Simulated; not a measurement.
Input file for the program:

Input:
```yaml
crystal:
  lattice:
    - [4.2126709898, 0.0, 0.0]
    - [0.0, 4.2126709898, 0.0]
    - [0.0, 0.0, 4.2126709898]
  atoms:
    - { symbol: Ta, position: [0.0, 0.5, 0.5] }
    - { symbol: N, position: [0.5, 0.0, 0.0] }
    - { symbol: Ta, position: [0.5, 0.5, 0.0] }
    - { symbol: N, position: [0.0, 0.5, 0.0] }
    - { symbol: Ta, position: [0.5, 0.0, 0.5] }
    - { symbol: N, position: [0.0, 0.0, 0.5] }
kpoints:
  mp_grid: { grid: [10, 10, 10] }
  band_path:
    path:
      - [[0.0, 0.0, 0.0], [0.0, 0.5, 0.0], [0.5, 0.5, 0.0], [0.0, 0.0, 0.0], [0.5, 0.5, 0.5], [0.0, 0.5, 0.0]]  # Γ-X-M-Γ-R-X
      - [[0.5, 0.5, 0.5], [0.5, 0.5, 0.0]]  # R-M
    npoints: 18
basis: { xc_grid: 2 }
hamiltonian:
  xc: pbesol
  pseudopotentials: { paw: { folder: ./paw }, kind: paw }
scf:
  n_extra_bands: 12
  convergence: { dr2_threshold: 0.0000000001 }
  occupations: { method: gaussian, width: 0.05 }
checkpoint: { write: metal.run }
output:
  forces: true
  stress: true
  eigenvalues: true
  cutoff_correction: 700 eV
  dos:
    e_range: [-15.0, 12.0]
    de: 0.05
    nscf_kmesh: { grid: [15, 15, 15] }
    projected: { site_lists: { cell: [N, Ta] } }
```

Output (shortened):

```
Pseudopotential: Ta, paw, valence charge 13
Pseudopotential: N, paw, valence charge 5
Functional definition: PBEsol
Crystal: 6 atoms, lattice volume = 74.761 Å³
Basis set: ecut = 420 eV, 1419 PW (Γ), exchange–correlation on 60×60×60 points (8 copies of the dense FFT grid, shifted against one another)
Bands: 39, of which v1, the nominal top of the filled ones, is band 27 counted from 1 (26 counted from 0)
Symmetry: 48 space group operations
Space group: Pm-3m (ITA 221), of the structure as read, at distance tolerance 4.2e-5 Å
k-points: 56 of 1000
SCF iter   1: F=—  HF=-30563.156212 eV  |F-HF|=—  |Δ(HF+E_count)|=         —  Δρ=5.03e-2  dr2=1.71e0  ethr=3.10e-3  ⟨swp⟩=5.9  Hψ=8878  notcnv=0  defer=96
preconditioner: auto → Kerker (q_TF=auto, 2.584 Å⁻¹)
SCF iter   2: F=—  HF=-30562.897536 eV  |F-HF|=—  |Δ(HF+E_count)|=   2.59e-1  Δρ=3.22e-2  dr2=8.22e-1  ethr=3.10e-3  ⟨swp⟩=1.0  Hψ=2632  notcnv=0  defer=105
SCF iter   3: F=—  HF=-30562.634795 eV  |F-HF|=—  |Δ(HF+E_count)|=   2.63e-1  Δρ=5.47e-3  dr2=4.36e-2  ethr=1.52e-3  ⟨swp⟩=2.0  Hψ=3208  notcnv=0  defer=133
SCF iter   4: F=—  HF=-30562.630850 eV  |F-HF|=—  |Δ(HF+E_count)|=   3.95e-3  Δρ=2.37e-3  dr2=6.88e-3  ethr=8.07e-5  ⟨swp⟩=1.2  Hψ=2600  notcnv=0  defer=243
SCF iter   5: F=—  HF=-30562.632072 eV  |F-HF|=—  |Δ(HF+E_count)|=   1.22e-3  Δρ=6.20e-4  dr2=4.73e-4  ethr=1.27e-5  ⟨swp⟩=2.0  Hψ=2673  notcnv=0  defer=243
SCF iter   6: F=—  HF=-30562.632472 eV  |F-HF|=—  |Δ(HF+E_count)|=   4.00e-4  Δρ=1.54e-4  dr2=2.59e-5  ethr=8.77e-7  ⟨swp⟩=2.0  Hψ=2712  notcnv=0  defer=243
SCF iter   7: F=—  HF=-30562.632804 eV  |F-HF|=—  |Δ(HF+E_count)|=   3.31e-4  Δρ=2.67e-5  dr2=7.57e-7  ethr=4.79e-8  ⟨swp⟩=2.0  Hψ=2781  notcnv=0  defer=243
SCF iter   8: F=—  HF=-30562.632805 eV  |F-HF|=—  |Δ(HF+E_count)|=   1.19e-6  Δρ=5.17e-6  dr2=2.27e-8  ethr=1.40e-9  ⟨swp⟩=2.2  Hψ=2826  notcnv=0  defer=243
SCF iter  10: F=-30562.632805 eV  HF=-30562.632805 eV  |F-HF|=1.46e-11  |Δ(HF+E_count)|=  8.00e-11  Δρ=1.18e-7  dr2=7.27e-12  ethr=1.00e-12  ⟨swp⟩=11.5  Hψ=9379  notcnv=0
SCF 1 converged in 10 iterations: F = -30562.632805 eV  dr2 = 7.27e-12
NSCF: frozen V_eff on 110 k-points
NSCF: frozen V_eff on 120 k-points
SCF converged after 10 iterations
Free energy (F): -30562.632805 eV
Harris-Foulkes:  -30562.632805 eV  (|F-HF|=1.46e-11)
Internal energy: -30562.627506 eV  (E = F + TS)
E sigma→0 (E₀):  -30562.630155 eV
Entropy (-TS):   -0.005299 eV (-0.883 meV/atom)
Estimated correction to a cutoff of 700 eV: -0.011728 eV
Fermi energy:    15.496549 eV
--- Per-component energies (eV) ---
  E_band       = -339.700115
  E_kinetic    = 1560.022086
  E_local      = -2349.587948  (includes V_loc(G=0)·N_el)
  E_nonlocal   = 81.323032
  E_hartree    = 834.091452
  E_xc         = -1132.023612
  E_vxc        = -923.836694  (∫ρ·V_xc dr)
  E_paw        = -24913.685386  (= ΣΔE_a)
  E_vpaw       = -375.806351  (= ΣTr[D̂ρ^β])
  E_aug_tail   = 0.002805  (compensation charges beyond the density's cutoff)
  E_ewald      = -4643.495369
  E_core_change = 0.725435  (= ΣΔE_core)
  E_smearing   = -0.005299  (= −TS)
  E_closure    = 0.000000  (closes the sum)
  Σ components = -30562.632805   (vs F -30562.632805, Δ=0.00e0)
  [band-id]    e_kinetic+e_local+e_nonlocal+2·e_hartree+e_vxc+e_vpaw+e_augmentation_tail = -339.700167   (vs E_band -339.700115, Δ=-5.27e-5)
--- Forces (eV/Å), atoms counted from 1 ---
  atom   1  Ta     0.00000000     0.00000000     0.00000000
  atom   2  N      0.00000000     0.00000000     0.00000000
  atom   3  Ta     0.00000000     0.00000000     0.00000000
  atom   4  N      0.00000000     0.00000000     0.00000000
  atom   5  Ta     0.00000000     0.00000000     0.00000000
  atom   6  N      0.00000000     0.00000000     0.00000000
  max |Σ_I F_I| component: 0.0 eV/Å
--- Stress (GPa, compression-positive) ---
       -0.000826       0.000000       0.000000
        0.000000      -0.000826       0.000000
        0.000000       0.000000      -0.000826
  P = ⅓ Tr σ = -0.0008 GPa (-0.008 kbar)
--- Band table (eV; the first three rows and the last of 56) ---
  k-point 0: bands = ["-52.0186", "-51.9236", "-51.9236", "-18.9214", "-18.9214", "-18.9214", "-18.5264", "-18.5264", "-18.5264", "-18.1640", "-18.1640", "-18.1640", "-0.0528", "1.1913", "1.1913", "9.9975", "12.3180", "12.3180", "12.3180", "13.0279", …
  k-point 1: bands = ["-52.0165", "-51.9257", "-51.9236", "-18.9114", "-18.9114", "-18.9077", "-18.5297", "-18.5295", "-18.5295", "-18.1845", "-18.1717", "-18.1717", "0.0230", "1.1990", "1.2737", "10.0828", "12.1069", "12.1674", "12.1674", "13.0656", …
  k-point 2: bands = ["-52.0106", "-51.9316", "-51.9236", "-18.8831", "-18.8831", "-18.8675", "-18.5395", "-18.5395", "-18.5385", "-18.2421", "-18.1920", "-18.1920", "0.2272", "1.2237", "1.5014", "10.2693", "11.5872", "11.8946", "11.8946", "12.6220", …
  k-point 55: bands = ["-51.9548", "-51.9548", "-51.9548", "-19.0581", "-18.9970", "-18.9970", "-18.9970", "-18.2241", "-18.2241", "-18.2241", "-18.1435", "-18.1435", "2.9156", "2.9156", "2.9156", "8.7002", "8.7002", "8.7002", "8.8463", "9.9315", "9.9315", …
```

Cost: roughly 20 core-seconds on shared cores.

The start of the workflow was typed in or built on a structure type; neither database checked (COD, Materials Project) lists it. It is not the phase usual at ambient conditions, which for TaN is hexagonal. The PBEsol relaxation kept the symmetry of its start; of distortions, only those at the zone centre were tested. The run is not spin-polarised. Scalar-relativistic: spin–orbit coupling is off unless named, which matters more the heavier the elements.

Potentials: the earlier of the program's two PAW sets. The files were generated under PBE; for other functionals the program regenerates the frozen cores, and for LDA and PBEsol the local potential too.

The program is a plane-wave DFT code.
